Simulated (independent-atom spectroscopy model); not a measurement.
Calculated thin-foil intensities (RBEB ionisation, xraylib yields and rates) for an ideal detector. Only a fixed set of main lines is modelled (Kα, Kβ; from Sc Lℓ, Lη, Lα, Lβ1-4,6,15, Lγ1-3; from Gd Mα and Mβ, which are rough), and Siegbahn partners within 80 eV are merged at their weighted mean. Lines under 0.5 % are left out. Conditions: 200 keV beam, spectrum up to 20 keV.

Problem. Every element of the compound shows at least one peak. Which elements are present, and in what ratio?

```
energy (keV)  relative intensity
       0.392                35.7
       1.773               100.0
       1.834                31.5
       7.387                 2.7
       8.391                58.6
       8.724                0.71
       9.525                 4.0
       9.612                0.66
       9.672                26.2
       9.819                 5.0
       9.960                10.4
      11.285                 4.9
      11.646                 2.3
```

In this model the signal per atom, relative to the largest, is 0.268 for the peak at 0.392, 1.00 for the peak at 1.773.

Solution. W₃N₄. Assignments: 0.392 N Kα1,2, 1.773 W Mα1,2, 1.834 W Mβ, 7.387 W Lℓ, 8.391 W Lα1,2, 8.724 W Lη, 9.525 W Lβ4, 9.612 W Lβ6, 9.672 W Lβ1, 9.819 W Lβ3, 9.960 W Lβ2,15, 11.285 W Lγ1, 11.646 W Lγ2,3. Intensity over signal per atom gives N 35.7/0.268 ≈ 130, W 100.0/1.00 ≈ 100, in the ratio 4 : 3.
